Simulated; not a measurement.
Candidates compared on computed values. The energy that a pulse needs to warm a small volume, and the thermal time constant, scale with heat capacity per volume.

The yardstick is AlN. A cube of 10 nm edge is warmed by 50 K from 300 K, with the heat capacity held at its 300 K value. All rows have a gap.

Computed with a plane-wave PAW program. C_V, highest phonon, zero-point energy, vibrational entropy: PBE, harmonic phonons over the whole zone; volume per atom: PBE, relaxed cell. The D3 dispersion term is added in values of the rows GaS.

Runs started from generated or typed cells of the structure named: AlN. Whether these are the forms stable at ambient conditions was not checked: ZnS (P6₃mc, hP16). Spin–orbit coupling is left out unless named.

```tsv
crystal	C_V at 300 K (J/(K·mol of atoms))	V (Å³/atom)	highest phonon (cm⁻¹)	zero-point energy (meV/atom)	vibrational entropy at 300 K (J/(K·mol of atoms))
GaS (P6₃/mmc)	22.5	21.56	367	40	29.5
ZnS (P6₃mc, hP16)	22.7	20.17	326	38	30.4
AlN (wurtzite), reference	15.5	10.65	882	95	10.7
LiNbO3	19.3	10.90	858	66	18.6
```

The figures follow from the printed values by these rules: share of the Dulong–Petit value = C_V/24.94; C per volume = C_V/(0.6022 V); energy = C per volume × edge³ × ΔT, with 1 nm³ = 10⁻²¹ cm³.

Question: From the table, find share of 3R, heat capacity per volume and energy for GaS.

Answer: 
share of 3R: 100 × 22.5/24.94 = 90 %; heat capacity per volume: 22.5/(0.6022 × 21.56) = 1.733 J/(K·cm³); energy: 1.733 × 10³ × 50 × 10⁻⁶ = 0.087 fJ.

Question: Rank all rows by heat capacity per volume, lowest first.

Answer: The same steps for every row:

```
crystal                    share of 3R (%)  C per volume (J/(K·cm³))  energy (fJ)
-------------------------  ---------------  ------------------------  -----------
GaS (P6₃/mmc)                           90                     1.733        0.087
ZnS (P6₃mc, hP16)                       91                     1.869        0.093
AlN (wurtzite), reference               62                     2.417         0.12
LiNbO3                                  77                     2.940         0.15
```

By heat capacity per volume (lowest first): GaS (1.733 ± 0.093) ≈ ZnS (P6₃mc, hP16) (1.869 ± 0.10), AlN (2.417 ± 0.13), LiNbO3 (2.940 ± 0.16). The ± follows from allowances picked for this note (C_V 2 %, volume per atom 4 %, 3 % for the model), carried to first order and added in quadrature; ≈ joins neighbours closer than their two ± added in quadrature. At the edge of that rule, so that a last digit could turn the call: GaS and ZnS (P6₃mc, hP16). 2 of the 3 others clearly beat the reference on this figure.

Constant-volume harmonic values; C_P is higher, by little in stiff crystals and by several percent in soft ones. Where several phases of a formula are at hand, those over 0.1 eV/atom above the lowest were not drawn (by r²SCAN where it compared them, else by the largest value; a layered or molecular lowest phase counts only with a dispersion term); other phases could lie lower still. Rows were sampled with a lean to familiar crystals, related or not, whatever their agreement with measurement; tables with many equal figures were not kept. Limits of the draw: crystals with a gap; no unfamiliar magnets, and cubic perovskites only if shown or known to be stable. As a rule kept out of such tables: 4f compounds, open-shell compounds run without a Hubbard term, cells found unstable in the tests at hand, cells close to a higher symmetry, and runs set to a pressure or over 12 % in volume from the crystal's fullest run.
